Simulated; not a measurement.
Input:

Input:
```yaml
crystal:
  lattice:
    - [-2.0107796916, 2.0107796916, 6.7795832377]
    - [2.0107796916, -2.0107796916, 6.7795832377]
    - [2.0107796916, 2.0107796916, -6.7795832377]
  atoms:
    - { symbol: K, position: [0.6437775031, 0.6437775031, 0.0] }
    - { symbol: K, position: [0.3562224969, 0.3562224969, 0.0] }
    - { symbol: Mg, position: [0.0, 0.0, 0.0] }
    - { symbol: H, position: [0.0, 0.5, 0.5] }
    - { symbol: H, position: [0.5, 0.0, 0.5] }
    - { symbol: H, position: [0.8523471315, 0.8523471315, 0.0] }
    - { symbol: H, position: [0.1476528685, 0.1476528685, 0.0] }
kpoints:
  mp_grid: { grid: [7, 7, 7] }
  band_path:
    path:
      - [[0.0, 0.0, 0.0], [0.0, 0.0, 0.5], [0.25, 0.25, 0.25], [0.0, 0.5, 0.0], [0.0, 0.0, 0.0], [0.5, 0.5, -0.5], [0.2719919123, 0.7280080877, -0.2719919123]]  # Γ-X-P-N-Γ-M-S
      - [[-0.2719919123, 0.2719919123, 0.2719919123], [0.0, 0.0, 0.0]]  # S_0-Γ
      - [[0.0, 0.0, 0.5], [-0.0439838246, 0.0439838246, 0.5]]  # X-R
      - [[0.5, 0.5, -0.0439838246], [0.5, 0.5, -0.5]]  # G-M
      - [[0.0, 0.0, 0.0], [0.0, 0.0, 0.286458]]
    npoints: 3
hamiltonian:
  xc: hse06
  pseudopotentials: { kind: paw }
scf:
  n_extra_bands: 8
  occupations: { method: fixed }
checkpoint: { write: static.run }
output:
  forces: true
  stress: true
  eigenvalues: true
  dos:
    e_range: [-15.0, 12.0]
    de: 0.05
    projected: { site_lists: { cell: [H, K, Mg] } }
```

Output (shortened):

```
WARN output.stress: scf.convergence.dr2_threshold = 1e-7 eV (the SCF's general default) is looser than the 7e-10 eV advised for a printed stress (1e-10 eV for …
WARN output.stress: scf.exx.energy_threshold = 1e-6 eV is looser than the 7e-8 eV advised for a stress under a hybrid functional (1e-8 eV for each atom of the …
basis.fft_grid_basis auto: the FFT boxes are laid along the combinations [[1, 0, 1], [0, 1, 1], [0, 0, 1]] of the cell's own vectors, 4.022, 4.022 and 7.352 Å …
Pseudopotential: K, paw, valence charge 9
Pseudopotential: Mg, paw, valence charge 10
Pseudopotential: H, paw, valence charge 1
Functional definition: HSE06
davidson cushion auto → on  (no smearing: the cushion is to keep the highest requested band from converging to the state above it …
Crystal: 7 atoms, lattice volume = 109.646 Å³
Basis set: ecut = 420 eV, 2171 PW (Γ), FFT grids on a1+a3, a2+a3, a3, exchange–correlation on 54×54×100 points (8 copies of the dense FFT grid, shifted against one another)
Bands: 24, of which v1, the nominal top of the filled ones, is band 16 counted from 1 (15 counted from 0)
Symmetry: 16 space group operations
Space group: I4/mmm (ITA 139), of the structure as read, at distance tolerance 4.8e-5 Å
k-points: 40 of 343
SCF iter   1: F=—  HF=-5064.647482 eV  |F-HF|=—  |Δ(HF+E_count)|=         —  Δρ=4.63e-4  dr2=1.14e-4  ethr=1.77e-3  ⟨swp⟩=2.0  Hψ=7754  notcnv=0
preconditioner: auto → none
SCF iter   2: F=-5064.647975 eV  HF=-5064.647849 eV  |F-HF|=1.27e-4  |Δ(HF+E_count)|=   3.67e-4  Δρ=2.23e-4  dr2=2.30e-5  ethr=3.56e-7  ⟨swp⟩=5.5  Hψ=3343  notcnv=0  defer=6
SCF 1 stopped early in 2 iterations: F = -5064.647975 eV  dr2 = 2.30e-5
Crystal: 7 atoms, lattice volume = 109.646 Å³
Exchange kernel: α = 0.2500, screened, ω = 0.2079 Å⁻¹, Wigner–Seitz truncation, v(0) = 1046.9254 eV·Å³, q-mesh 7×7×7, nearest image of the exchange supercell L …
Frozen-core exchange: fock
SCF iter   1: F=—  HF=-5066.996693 eV  |F-HF|=—  |Δ(HF+E_count)|=         —  Δρ=2.66e-3  dr2=4.07e-3  ethr=7.19e-7  ⟨swp⟩=9.3  Hψ=5851  notcnv=0
preconditioner: auto → none
SCF iter   2: F=—  HF=-5066.995103 eV  |F-HF|=—  |Δ(HF+E_count)|=   1.59e-3  Δρ=1.06e-3  dr2=8.84e-4  ethr=7.19e-7  ⟨swp⟩=5.0  Hψ=3499  notcnv=0
SCF iter   3: F=—  HF=-5066.999133 eV  |F-HF|=—  |Δ(HF+E_count)|=   4.03e-3  Δρ=4.08e-4  dr2=1.73e-4  ethr=7.19e-7  ⟨swp⟩=5.3  Hψ=3731  notcnv=0
iter 4 solved again at ethr=9.95e-9 eV; its pass at ethr=5.11e-7 eV (dr2=3.18e-6 eV) is discarded
SCF iter   4: F=—  HF=-5066.999108 eV  |F-HF|=—  |Δ(HF+E_count)|=   2.46e-5  Δρ=7.05e-5  dr2=7.31e-6  ethr=9.95e-9  ⟨swp⟩=3.8  Hψ=5044  notcnv=0
SCF iter   5: F=—  HF=-5066.999152 eV  |F-HF|=—  |Δ(HF+E_count)|=   4.40e-5  Δρ=3.88e-5  dr2=2.59e-6  ethr=9.95e-9  ⟨swp⟩=6.0  Hψ=3657  notcnv=0  defer=1
SCF iter   6: F=-5066.999154 eV  HF=-5066.999152 eV  |F-HF|=2.68e-6  |Δ(HF+E_count)|=   4.95e-7  Δρ=4.82e-6  dr2=1.16e-7  ethr=7.79e-9  ⟨swp⟩=3.5  Hψ=2631  notcnv=0
SCF 2 stopped early in 6 iterations: F = -5066.999154 eV  dr2 = 1.16e-7
  Residual-converged pass: ⟨swp⟩=3.8  Hψ=2515  notcnv=0  max |occ|·‖R‖ = 6.6e-6 eV (tolerance 6.7e-6 eV)  dr2=1.17e-7  dr2_onsite=8.82e-10  max |Δocc| = 0.0e0
hybrid outer 1: dexx = +4.432e-3 eV, tail = 2.37e-5 eV
Crystal: 7 atoms, lattice volume = 109.646 Å³
Exchange kernel: α = 0.2500, screened, ω = 0.2079 Å⁻¹, Wigner–Seitz truncation, v(0) = 1046.9254 eV·Å³, q-mesh 7×7×7, nearest image of the exchange supercell L …
Frozen-core exchange: fock
SCF iter   1: F=—  HF=-5066.999138 eV  |F-HF|=—  |Δ(HF+E_count)|=         —  Δρ=3.84e-5  dr2=8.11e-7  ethr=3.70e-7  ⟨swp⟩=4.3  Hψ=2480  notcnv=0
preconditioner: auto → none
SCF iter   2: F=—  HF=-5066.999138 eV  |F-HF|=—  |Δ(HF+E_count)|=   2.38e-7  Δρ=1.68e-5  dr2=1.03e-7  ethr=1.98e-9  ⟨swp⟩=5.0  Hψ=3041  notcnv=0
SCF iter   3: F=—  HF=-5066.999138 eV  |F-HF|=—  |Δ(HF+E_count)|=   1.28e-7  Δρ=3.92e-6  dr2=9.11e-9  ethr=2.69e-10  ⟨swp⟩=5.9  Hψ=3059  notcnv=0  defer=35
SCF iter   4: F=-5066.999138 eV  HF=-5066.999138 eV  |F-HF|=9.91e-11  |Δ(HF+E_count)|=   2.63e-9  Δρ=5.86e-7  dr2=3.44e-10  ethr=2.33e-11  ⟨swp⟩=3.5  Hψ=2715  notcnv=0  defer=5
SCF 3 converged in 4 iterations: F = -5066.999138 eV  dr2 = 3.44e-10
  Residual-converged pass: ⟨swp⟩=3.1  Hψ=2154  notcnv=0  max |occ|·‖R‖ = 8.3e-7 eV (tolerance 8.3e-7 eV)  dr2=3.53e-10  dr2_onsite=5.06e-12  max |Δocc| = 0.0e0
hybrid outer 2: dexx = +2.088e-7 eV, tail = 1.34e-8 eV, Δε = 2.20e-3 eV (about 8.08e-5 eV left of the loop's levels), ΔF = 1.83e-3 eV/Å (tail 3.50e-4)
the search or the solves at the SCF's close seem to have found levels that the self-consistency loop had missed (the run counts 3) …
NSCF: frozen V_eff on 35 k-points
hybrid SCF converged: 2 outer / 10 inner (+2 warm-up), last move |dexx| = 2.09e-7 eV, tail = 1.34e-8 eV
Stability not checked (fock_operator)
Free energy (F): -5066.999138 eV
Frozen-core exchange: fock
Harris-Foulkes:  -5066.999138 eV  (|F-HF|=9.91e-11)
Internal energy: -5066.999138 eV  (E = F + TS)
E sigma→0 (E₀):  -5066.999138 eV
Fermi energy:    1.727541 eV
--- Per-component energies (eV) ---
  E_band       = -663.438419
  E_kinetic    = 639.312993
  E_local      = -3021.724195  (includes V_loc(G=0)·N_el)
  E_nonlocal   = 125.175062
  E_hartree    = 1084.559015
  E_xc         = -270.054477
  E_vxc        = -330.484949  (∫ρ·V_xc dr)
  E_exx        = -106.437099  (= α·E_x^exact, valence–valence)
  E_paw        = -1819.801675  (= ΣΔE_a)
  E_vpaw       = -31.956512  (= ΣTr[D̂ρ^β])
  E_aug_tail   = -0.004594  (compensation charges beyond the density's cutoff)
  E_ewald      = -1697.707034
  E_core_change = -0.317136  (= ΣΔE_core)
  E_smearing   =  0.000000  (= −TS)
  E_closure    = 0.000001  (closes the sum)
  Σ components = -5066.999138   (vs F -5066.999138, Δ=0.00e0)
  [band-id]    e_kinetic+e_local+e_nonlocal+2·e_hartree+e_vxc+2·e_exx+e_vpaw+e_augmentation_tail = -663.438362   (vs E_band -663.438419, Δ=5.71e-5)
--- Forces (eV/Å), atoms counted from 1 ---
  atom   1  K      0.00000000     0.00000000    -0.00186033
  atom   2  K      0.00000000     0.00000000     0.00186033
  atom   3  Mg     0.00000000     0.00000000     0.00000000
  atom   4  H      0.00000000     0.00000000     0.00000000
  atom   5  H      0.00000000     0.00000000     0.00000000
  atom   6  H      0.00000000     0.00000000     0.00320894
  atom   7  H      0.00000000     0.00000000    -0.00320894
  max |Σ_I F_I| component: 0.0 eV/Å
--- Stress (GPa, compression-positive) ---
        0.001775       0.000000       0.000000
        0.000000       0.001775       0.000000
        0.000000       0.000000      -0.004892
  P = ⅓ Tr σ = -0.0004 GPa (-0.004 kbar)
--- Band table (eV; the first three rows and the last of 40) ---
  k-point 0: bands = ["-76.8275", "-41.7294", "-41.7294", "-41.7069", "-29.5842", "-29.5546", "-11.9359", "-11.6716", "-11.6716", "-11.6370", "-11.6325", "-11.6325", "-3.3381", "0.0168", "1.0319", "1.7275", "8.1005", "8.6519", "8.7579", "8.7579", "10.1221", …
  k-point 1: bands = ["-76.8274", "-41.7299", "-41.7299", "-41.7069", "-29.5777", "-29.5522", "-11.9086", "-11.7201", "-11.7033", "-11.6910", "-11.6619", "-11.6205", "-2.9561", "0.2458", "1.1511", "1.2351", "6.9122", "8.4367", "9.0081", "9.8406", "9.9806", …
  k-point 2: bands = ["-76.8273", "-41.7310", "-41.7310", "-41.7068", "-29.5633", "-29.5470", "-11.8575", "-11.7858", "-11.7740", "-11.7625", "-11.7278", "-11.6320", "-1.9694", "0.4063", "0.5314", "1.0835", "6.2250", "8.1407", "8.2922", "9.1974", "10.1874", …
  k-point 39: bands = ["-76.8274", "-41.7299", "-41.7294", "-41.7069", "-29.5720", "-29.5623", "-11.8214", "-11.7772", "-11.7050", "-11.6786", "-11.6524", "-11.6185", "-2.9261", "-0.4903", "1.3276", "1.5521", "7.9561", "8.7672", "8.8905", "9.3289", "9.5119", …
```

The first step of the workflow began from a Materials Project structure, measured or hypothetical; the Crystallography Open Database files this formula in space group No. 139, but the cells were not matched. Its standing as an ambient phase is unchecked. The cell was relaxed with HSE06 under the symmetry of its start; its stability against distortions is not shown here.

Potentials: the later of the program's two PAW sets.

The program is a plane-wave DFT code.
